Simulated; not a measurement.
Q: Each is relaxed and computed with an electronic-structure code at the LDA level (PAW). Which is the only one with a gap?
(A) TiSi2, Cmcm (Si on 4c, Si on 4c, Ti on 4c)
(B) TiC, rock salt
(C) Si2W, Cmcm (Si on 4c, Si on 4c, W on 4c)
(D) CsNaTiO3, Cmcm (Pearson symbol oS24)

A: D, CsNaTiO3, Cmcm (Pearson symbol oS24). CsNaTiO3: gap 3.41 eV (indirect); TiSi2: metal; TiC: metal; Si2W: metal. Constructed cells (a structure type filled with these elements, in neither database checked): Si2W, Cmcm (Si on 4c, Si on 4c, W on 4c). Not the usual ambient phase: TiSi2, Cmcm (the metastable C49 form; the usual one is C54); Si2W, Cmcm (Si on 4c, Si on 4c, W on 4c). Standing as an ambient phase not checked: CsNaTiO3, Cmcm (Pearson symbol oS24). All cells were relaxed under the symmetry of their starts (and spin orders); stability against distortions was not tested throughout. Rows with no word on spin ran without spin polarisation. Scalar-relativistic: spin–orbit coupling is off unless named, which matters more the heavier the elements.

Potentials: the later of the program's two PAW sets.
